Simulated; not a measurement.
TiC (rock salt, Fm-3m) at seven volumes, PBEsol in a plane-wave PAW code, scaled uniformly. One row is withheld.

```csv
V (Å³/atom),P (GPa)
8.999,30.42
9.296,?
9.592,8.65
9.889,-0.01
10.186,-7.45
10.482,-13.86
10.779,-19.38
```

Q: Fit the shown pressures and predict the withheld one.

A: P = (3/2)B₀(x^(7/2) − x^(5/2))[1 + (3/4)(B′ − 4)(x − 1)] with x = (V₀/V)^(2/3). Least squares on the six rows gives V₀ = 9.889 Å³/atom, B₀ = 267 GPa, B′ = 4.00. At V = 9.296, x = 1.0421 and P = 18.69 GPa. The run itself gave 18.71 GPa.

Symmetry was held in the PBEsol relaxation; of distortions, only those at the zone centre were tested. No spin polarisation was allowed.

Potentials: the earlier of the program's two PAW sets. The files were generated under PBE; for other functionals the program regenerates the frozen cores, and for LDA and PBEsol the local potential too.
